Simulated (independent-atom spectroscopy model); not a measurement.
## GaCl₂: microprobe k-ratios

Material: GaCl₂, density 2.823 g/cm³ (from a DFT-relaxed cell). k-ratios are calculated against notional pure-element standards by Monte Carlo with 8000 tracks; absorption is included, secondary fluorescence is not, and H to Be give no line.

Beam 20 keV at normal incidence, take-off angle 52.5°.

```
 line  mass share (%)  k-ratio  k / mass fraction  escaping fraction  mean depth (nm)
Ga Kα            49.6    0.460               0.93               0.99              720
Cl Kα            50.4    0.448               0.89               0.78             1000
```

Run: 0.75 s of CPU time on 1 thread of Intel(R) Xeon(R) Processor @ 2.60GHz (shared host), peak memory 0.87 GiB. The time includes the standards where they had not yet been cached.
